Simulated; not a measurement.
A starting guess for Ba:

```
CELL_PARAMETERS angstrom
     -2.51000     2.51000     2.51000
      2.51000    -2.51000     2.51000
      2.51000     2.51000    -2.51000
ATOMIC_POSITIONS crystal
  Ba 0.00000 0.00000 0.00000
```

**Question.** What pressure does plane-wave PAW PBE+D3(BJ) find here?

**Answer.** -0.5 GPa.

**Question.** Cell and atoms are relaxed under the start's symmetry. What changes?

**Answer.** The volume shrinks by 5.7 % and the energy changes by -5 meV/atom; space group Im-3m. Structure at the end of this first relaxation, on a coarse k-mesh:
```
CELL_PARAMETERS angstrom
     -2.46110     2.46110     2.46110
      2.46110    -2.46110     2.46110
      2.46110     2.46110    -2.46110
ATOMIC_POSITIONS crystal
  Ba 0.00000 0.00000 0.00000
```

Symmetry was held in the PBE+D3(BJ) relaxation. The pairwise dispersion correction was not fitted to metals. Scalar-relativistic: spin–orbit coupling is off unless named, which matters more the heavier the elements.

Potentials: the later of the program's two PAW sets.
